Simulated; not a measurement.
HfBrN:
```cif
data_Br6Hf6N6
_chemical_formula_sum 'Hf6 Br6 N6'
_space_group_name_H-M_alt 'R-3m :H'
_space_group_IT_number 166
_space_group_name_Hall '-R 3 2"'
_cell_length_a 3.60674
_cell_length_b 3.60674
_cell_length_c 29.67525
_cell_angle_alpha 90.000
_cell_angle_beta 90.000
_cell_angle_gamma 120.000
loop_
_atom_site_label
_atom_site_type_symbol
_atom_site_symmetry_multiplicity
_atom_site_Wyckoff_symbol
_atom_site_fract_x
_atom_site_fract_y
_atom_site_fract_z
_atom_site_occupancy
Hf1 Hf 6 c 0.00000 0.00000 0.21011 1
Br1 Br 6 c 0.00000 0.00000 0.38997 1
N1 N 6 c 0.00000 0.00000 0.13767 1
```
(The calculation used a cell of 6 atoms; values per cell refer to that cell.)

Relaxed at zero pressure with DFT-r²SCAN+D4 with PAW potentials.

### Question
The volume is raised by 6 % and shape and atoms relax at that volume. What pressure results, and how do the axes share the change?

### Answer
-0.9 GPa; a 0.3 %, b 0.3 %, c 5.4 %; the energy rises by 4 meV/atom.

### Question
The gap sampled on the k-mesh is 2.16 eV before. And after?

### Answer
2.26 eV.

### Question
Give the new structure.

### Answer

Space group R-3m, hexagonal axes (No. 166); a = b = 3.616 Å, c = 31.288 Å, α = β = 90.00°, γ = 120.00°

```json
[
 {"atom": "Hf", "site": "6c", "symmetry": "3m", "x": "0.0000", "y": "0.0000", "z": "0.2078"},
 {"atom": "Br", "site": "6c", "symmetry": "3m", "x": "0.0000", "y": "0.0000", "z": "0.3955"},
 {"atom": "N", "site": "6c", "symmetry": "3m", "x": "0.0000", "y": "0.0000", "z": "0.1392"}
]
```

The phase is kept; no other phase was compared at this pressure.

The workflow started from a Materials Project entry (that database holds measured and hypothetical structures alike); the Crystallography Open Database copy checked does not list it. COD files the formula under space group No. 59, so this cell is another polymorph or a model. Whether it is the stable phase at ambient conditions was not checked. The r²SCAN+D4 relaxation kept the symmetry of its start; its stability against distortions is not shown here. The run is not spin-polarised. Scalar-relativistic: spin–orbit coupling is off unless named, which matters more the heavier the elements.

Potentials: the later of the program's two PAW sets.
